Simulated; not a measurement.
# Checking a converged run of CmPd₃

System: CmPd₃, a measured crystal structure (space group Pm-3m); the cell holds 4 atoms. Source: COD entry 1524326, which need not be the ambient phase.

These are results of DFT, PBE+U, PAW, plane waves, scalar-relativistic (development build ahead of 0.2.0), not measurements.

```yaml
crystal:
  lattice:
    - [4.147, 0.0, 0.0]
    - [0.0, 4.147, 0.0]
    - [0.0, 0.0, 4.147]
  atoms:
    - { symbol: Pd, position: [0.0, 0.5, 0.5], spin: 1.0 }
    - { symbol: Pd, position: [0.5, 0.0, 0.5], spin: 1.0 }
    - { symbol: Pd, position: [0.5, 0.5, 0.0], spin: 1.0 }
    - { symbol: Cm, position: [0.0, 0.0, 0.0], spin: 7.0 }
  symmetry: { detect: false, time_reversal: true }
magnetization:
  spin_polarized: true
hamiltonian:
  xc: pbe
  pseudopotentials: { kind: paw }
  hubbard: { sites: [{ species: Cm, l: f, u_eff: 4.0 }] }
basis:
  ecutwfc: 420
kpoints:
  mp_grid: { grid: [7, 7, 7] }
scf:
  occupations: { method: fermi_dirac, width: 0.1 }
  lower_state_search: "off"
output:
  forces: true
  stress: true
```

Command:
```sh
dft run input.yaml --threads 2 --pin off --max-ram 5120MiB --backend cpu --events-out ev --progress --plain --runs-dir out
```

It took 51 s on 2 threads of Intel(R) Xeon(R) 6975P-C (Granite Rapids) (shared host), peak memory 1.2 GiB.

The end of the output:

```
SCF converged after 14 iterations
Magnetization: 7.0697 μB (39.5349 up, 32.4651 down)
Absolute magnetization: 7.1496 μB (∫|ρ↑−ρ↓|, with the PAW one-centre terms)
Spin contamination: 0.0577 ħ² per cell (⟨S²⟩ above its minimum at these occupations)
Per-site moments (μB) at R_I (Å): [(-0.0013, 1.2096), (-0.0013, 1.2096), (-0.0013, 1.2096), (6.8007, 1.2096)]
Free energy (F): -37115.633036 eV
Harris-Foulkes:  -37115.633036 eV  (|F-HF|=1.13e-8)
Internal energy: -37115.592370 eV  (E = F + TS)
E sigma→0 (E₀):  -37115.612703 eV
Entropy (-TS):   -0.040666 eV (-10.166 meV/atom)
Fermi energy:    18.719234 eV
--- Forces (eV/Å), atoms counted from 1 ---
  atom   1  Pd     0.00000000     0.00000000     0.00000001
  atom   2  Pd    -0.00000000     0.00000000    -0.00000001
  atom   3  Pd    -0.00000003    -0.00000001     0.00000000
  atom   4  Cm    -0.00000004    -0.00000001     0.00000001
--- Stress (GPa, compression-positive) ---
        3.478761       0.000000      -0.000000
        0.000000       3.478761      -0.000000
        0.000000      -0.000000       3.478761
  P = ⅓ Tr σ = 3.4788 GPa (34.788 kbar)
```

Spin–orbit coupling is left out, so orbital moments of the f shell are missing. A static U favours moments and orbital order; the result depends on U and need not be the measured state. With one magnetic atom in the cell its copies can only be parallel; orders in a larger cell may lie lower. The U is a test value, not one fitted to this metal, and a U on a metal's d shells tends to overstate moments.

Site moments are taken inside atomic spheres and don't add up to the total.

Eigenvalues of the Hubbard occupation matrices: Cm4 up 1.00 1.00 1.00 1.00 1.00 1.00 1.00, down 0.01 0.01 0.01 0.02 0.02 0.02 0.02.

Task: The run converged. Is this the lowest state of the cell, and if not, what lies lower and how is it reached?

Result: No lower state turned up: it is the lowest of 3 states reached by 19 converged runs, and the next lies 1250 meV/atom higher (spin-polarised on one atom of the cell, site moments Pd1 -0.02, Pd2 -0.02, Pd3 0.00, Cm4 1.00 μB, total 1.00 μB per cell, no gap on the k-mesh). That doesn't prove a ground state. Only collinear orders within this cell were tried; the true ground state may need a larger cell. Sign patterns typed on Pd1 Pd2 Pd3 Cm4: ++++, +--+, +++-, ++--, 00+0; other orders that fit weren't typed.
